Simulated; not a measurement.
LaSi2:
Space group I4₁/amd, origin choice 1 (No. 141); a = b = 4.342 Å, c = 13.850 Å, α = β = γ = 90.00°

| atom | site | symmetry | x | y | z |
|---|---|---|---|---|---|
| Si | 8e | 2mm. | 0.0000 | 0.0000 | 0.4150 |
| La | 4a | -4m2 | 0.0000 | 0.0000 | 0.0000 |
(The calculation used a cell of 6 atoms; values per cell refer to that cell.)

Relaxed at zero pressure with plane-wave PAW PBE.

Question: The volume is raised by 9 % and shape and atoms relax at that volume. What pressure results, and how do the axes share the change?

Answer: -5.5 GPa; a 3.6 %, b 3.6 %, c 1.6 %; the energy rises by 36 meV/atom.

Question: Give the new structure.

Answer: 
Space group I4₁/amd, origin choice 1 (No. 141); a = b = 4.498 Å, c = 14.067 Å, α = β = γ = 90.00°

```
atom  site  symmetry       x       y       z
----  ----  --------  ------  ------  ------
Si      8e      2mm.  0.0000  0.0000  0.4148
La      4a      -4m2  0.0000  0.0000  0.0000
```

The phase is kept; no other phase was compared at this pressure.

Space group I4_1/amd. The workflow started from an entry of the Crystallography Open Database (COD). Its standing as an ambient phase is unchecked. The cell was relaxed with PBE under the symmetry of its start; whether a distortion lowers the energy is not shown. Spin–orbit coupling is left out wherever it is not named.

Potentials: the later of the program's two PAW sets.
